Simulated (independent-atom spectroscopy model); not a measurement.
## X-ray reflectivity of Al₂O₃ / ZrO₂ / CaF₂ / TaN / SiO₂

Model calculation of the specular X-ray reflectivity by Parratt recursion with Névot-Croce roughness and Henke factors; no beam divergence or background; θ is the grazing angle of incidence, not 2θ. Photon energy 8047.8 eV; layers from the top.

```
layer  density (g/cm³)  thickness (nm)  roughness of its top (nm)
Al₂O₃              3.4            6.59                        0.9
 ZrO₂              5.1            1.73                        0.4
 CaF₂             2.99              25                       0.34
  TaN            14.05            2.47                       0.82
 SiO₂              2.2       substrate                       0.48
```

```csv
θ (°),log₁₀ R
0.08,0.00
0.11,-0.01
0.14,-0.01
0.17,-0.01
0.2,-0.02
0.23,-0.03
0.26,-0.16
0.29,-0.38
0.32,-0.35
0.35,-1.70
0.38,-0.67
0.41,-0.68
0.44,-1.17
0.47,-1.20
0.5,-1.05
0.53,-1.22
0.56,-1.34
0.59,-1.28
0.62,-1.43
0.65,-1.72
0.68,-1.59
0.71,-1.44
0.74,-1.60
0.77,-2.05
0.8,-2.05
0.83,-1.77
0.86,-1.80
0.89,-2.11
0.92,-2.44
0.95,-2.29
0.98,-2.19
1.01,-2.29
1.04,-2.48
1.07,-2.64
1.1,-2.76
1.13,-2.77
1.16,-2.69
1.19,-2.72
1.22,-2.98
1.25,-3.44
1.28,-3.26
1.31,-3.00
1.34,-3.06
1.37,-3.48
1.4,-4.10
1.43,-3.64
1.46,-3.42
1.49,-3.54
1.52,-3.98
1.55,-4.48
```

The reflectivity stays below one half from 0.29° on. Away from its ends the grid shows 10 minima deeper than 0.02 in log₁₀ R, and log₁₀ R is -4.5 at 1.55°.
